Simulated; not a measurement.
# BaTe as a free-standing sheet: computed properties

BaTe:
```
CELL_PARAMETERS angstrom
      4.91515     0.00000     0.00000
      0.00000     4.91515     0.00000
      0.00000     0.00000    33.00000
ATOMIC_POSITIONS crystal
  Ba 0.00000 0.50000 0.44952
  Te 0.50000 0.00000 0.44558
  Te 0.00000 0.50000 0.55442
  Ba 0.50000 0.00000 0.55048
```
Free-standing layer in the xy plane with vacuum along z and no interaction between images.

Method: PBE (plane waves, PAW). Lattice and atoms are relaxed at this level; other levels are named.

Structure:

```
Quantity                                    Result
-------------------------------------  -----------
In-plane lattice                       a = 4.915 Å
Distance between the outermost nuclei       3.59 Å
```

Electronic structure:

```
Item                                                                                             Value
--------------------------------------------------------------------  --------------------------------
Band gap                                                                              1.79 eV (direct)
Valence-band maximum                                                                              at Γ
Conduction-band minimum                                                                           at Γ
Ionisation potential (Kohn–Sham)                                                               4.32 eV
Electron affinity (Kohn–Sham)                                                                  2.54 eV
Electron effective mass, in the valley at Γ                                                    0.28 mₑ
Hole effective mass along Γ–X, in the valley at Γ                     band 1: 0.48 mₑ; band 2: 0.24 mₑ
Electron effective mass with spin–orbit coupling, in the valley at Γ                           0.27 mₑ
Hole effective mass with spin–orbit coupling, in the valley at Γ                               0.28 mₑ
Gap with spin–orbit coupling                                                                   1.52 eV
```

Space group P4/nmm (square). The layer was typed in or built on a layer type; whether it exists free-standing was not checked. Symmetry was held in the PBE relaxation; its stability against distortions is not shown here. Spin–orbit coupling is left out wherever it is not named. Without it, the two hole bands that meet at Γ are warped: along Γ–M, band 1 is heavier and band 2 lighter than along Γ–X.

Potentials: the later of the program's two PAW sets.
